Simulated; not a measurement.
A distorted cell of TiPbO₃ (cubic perovskite):

```xyz
5
Lattice="4.0946 0.0000 0.0000 0.0000 4.0946 0.0000 0.0000 0.0000 4.0946" Properties=species:S:1:pos:R:3 pbc="T T T"
Pb     0.0000     0.0000     0.0000
Ti     2.0473     2.0473     2.0473
O      0.0000     2.0473     2.0473
O      2.0473     2.0473     0.0000
O      2.0473     0.0000     2.0473
```

Computed with PBE (plane waves to 420 eV, PAW, scalar-relativistic). k mesh 8×8×8 (Γ-centred), Fermi-Dirac smearing 0.05 eV. E stands for the smeared free energy. Compression counts positive. Spin-orbit coupling is left out, though Pb is heavy. The PAW data are the program's earlier set. This is a high-temperature form of TiPbO3. TiPbO3 is run without spin polarisation. TiPbO3 was relaxed with its symmetry unable to fall.

Problem. What is the stress tensor (GPa)?

Solution. 
```
  -13.3      0.0      0.0
    0.0    -13.3      0.0
    0.0      0.0    -13.3
```
The pressure, a third of the trace, is -13.3 GPa.

Problem. It is the relaxed cell scaled evenly to V/V₀ = 1.100, atoms relaxed where free. What is its energy relative to the relaxed cell?

Solution. 56.6 meV/atom.

(A scan under strain: stresses follow from slopes of the energy per volume, elastic moduli from its curvatures.)
